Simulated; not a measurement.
GaAs:
```cif
data_As2Ga2
_chemical_formula_sum 'Ga2 As2'
_space_group_name_H-M_alt 'P 1'
_space_group_IT_number 1
_cell_length_a 3.94799
_cell_length_b 3.94799
_cell_length_c 6.51033
_cell_angle_alpha 90.000
_cell_angle_beta 90.000
_cell_angle_gamma 120.000
loop_
_space_group_symop_operation_xyz
  'x, y, z'
loop_
_atom_site_label
_atom_site_type_symbol
_atom_site_fract_x
_atom_site_fract_y
_atom_site_fract_z
_atom_site_occupancy
Ga1 Ga 0.33333 0.66667 0.00006 1
Ga2 Ga 0.66667 0.33333 0.50006 1
As1 As 0.33333 0.66667 0.37394 1
As2 As 0.66667 0.33333 0.87394 1
```

Relaxed with LDA.

Question: Decompose the optical modes at the zone centre into irreducible representations, and say which are infrared and Raman allowed.

Answer: Point group 6mm: Γ_opt = A1 + 2B1 + E1 + 2E2. Infrared: A1, E1. Raman: A1, E1, E2.

Question: Assign frequencies (DFPT, plane-wave PAW LDA; without the LO–TO term).

Answer: E2 55, B1 207, B1 238, E2 259, A1 268, E1 270 cm⁻¹.

Subscripts of B labels follow the axes of the standard setting.

Space group P6_3mc (wurtzite). The first step of the workflow began from a Materials Project structure, measured or hypothetical; the Crystallography Open Database copy checked does not list it. It is not the phase usual at ambient conditions (space group No. 216). The LDA relaxation kept the symmetry of its start; phonons on a q-mesh show no instability.

Potentials: the earlier of the program's two PAW sets. The files were generated under PBE; for other functionals the program regenerates the frozen cores, and for LDA and PBEsol the local potential too.
